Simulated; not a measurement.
A relaxation computed with an electronic-structure code, from input to last step.

```yaml
crystal:
  lattice:
    - [0.0, 3.4350644603, 3.4350644603]
    - [3.4350644603, 0.0, 3.4350644603]
    - [3.4350644603, 3.4350644603, 0.0]
  atoms:
    - { symbol: Ca, position: [0.0, 0.0, 0.0] }
    - { symbol: Pd, position: [0.5, 0.5, 0.5] }
    - { symbol: Pd, position: [0.25, 0.25, 0.25] }
    - { symbol: Pd, position: [0.75, 0.75, 0.75] }
basis:
  ecutwfc: 420
kpoints:
  mp_grid: { grid: [4, 4, 4] }
hamiltonian:
  xc: pbe
scf:
  occupations: { method: gaussian, width: 0.1 }
  lower_state_search: "off"
output:
  forces: true
  stress: true
  eigenvalues: true
relax:
  adjacent_minimum: "off"
  f_tol: 0.04
  max_steps: 70
  cell: { stress_tol: 0.4 }
```

```bash
dft run input.yaml --threads 1 --pin off --max-ram 2560MiB --backend cpu --events-out ev --progress --plain --runs-dir out
```

Theory: DFT PBE, scalar-relativistic, plane waves, PAW.

Of 5 frames 5 are shown, positions in Å and forces in eV/Å; the SCF threshold varies from step to step. Steps run on the plane waves of an earlier cell, with a Pulay correction in the pressure. The basis is chosen afresh for the last frame, the zero of the energies, and at times for earlier ones too; energy and pressure step there, also at an unchanged geometry.

```xyz
4
Lattice="0.0000 3.4351 3.4351 3.4351 0.0000 3.4351 3.4351 3.4351 0.0000" Properties=species:S:1:pos:R:3:forces:R:3 pbc="T T T" step=1 free_energy_over_end_meV_per_atom=74.52 pressure_GPa=-8.78
Ca    0.0000    0.0000    0.0000    0.0000    0.0000    0.0000
Pd    3.4351    3.4351    3.4351    0.0000    0.0000    0.0000
Pd    1.7175    1.7175    1.7175    0.0000    0.0000    0.0000
Pd    5.1526    5.1526    5.1526    0.0000    0.0000    0.0000
4
Lattice="0.0000 3.2676 3.2676 3.2676 0.0000 3.2676 3.2676 3.2676 0.0000" Properties=species:S:1:pos:R:3:forces:R:3 pbc="T T T" step=2 free_energy_over_end_meV_per_atom=2.22 pressure_GPa=2.43
Ca    0.0000    0.0000    0.0000    0.0000    0.0000    0.0000
Pd    3.2676    3.2676    3.2676    0.0000    0.0000    0.0000
Pd    1.6338    1.6338    1.6338    0.0000    0.0000    0.0000
Pd    4.9014    4.9014    4.9014    0.0000    0.0000    0.0000
4
Lattice="0.0000 3.3012 3.3012 3.3012 0.0000 3.3012 3.3012 3.3012 0.0000" Properties=species:S:1:pos:R:3:forces:R:3 pbc="T T T" step=3 free_energy_over_end_meV_per_atom=-0.52 pressure_GPa=-0.64
Ca    0.0000    0.0000    0.0000    0.0000    0.0000    0.0000
Pd    3.3012    3.3012    3.3012    0.0000    0.0000    0.0000
Pd    1.6506    1.6506    1.6506    0.0000    0.0000    0.0000
Pd    4.9518    4.9518    4.9518    0.0000    0.0000    0.0000
4
Lattice="0.0000 3.2940 3.2940 3.2940 0.0000 3.2940 3.2940 3.2940 0.0000" Properties=species:S:1:pos:R:3:forces:R:3 pbc="T T T" step=4 free_energy_over_end_meV_per_atom=-0.79 pressure_GPa=-0.03
Ca    0.0000    0.0000    0.0000    0.0000    0.0000    0.0000
Pd    3.2940    3.2940    3.2940    0.0000    0.0000    0.0000
Pd    1.6470    1.6470    1.6470    0.0000    0.0000    0.0000
Pd    4.9411    4.9411    4.9411    0.0000    0.0000    0.0000
4
Lattice="0.0000 3.2940 3.2940 3.2940 0.0000 3.2940 3.2940 3.2940 0.0000" Properties=species:S:1:pos:R:3:forces:R:3 pbc="T T T" step=5 free_energy_over_end_meV_per_atom=0.00 pressure_GPa=0.00
Ca    0.0000    0.0000    0.0000    0.0000    0.0000    0.0000
Pd    3.2940    3.2940    3.2940    0.0000    0.0000    0.0000
Pd    1.6470    1.6470    1.6470    0.0000    0.0000    0.0000
Pd    4.9411    4.9411    4.9411    0.0000    0.0000    0.0000
```

The start puts this composition into another compound's structure type, which needn't suit it. At the end the space group is Fm-3m (tolerance 0.05 Å).

Time: 4.1 s on 1 thread of Intel(R) Xeon(R) 6975P-C (Granite Rapids) (shared host), peak memory 0.37 GiB.

The k mesh is coarse.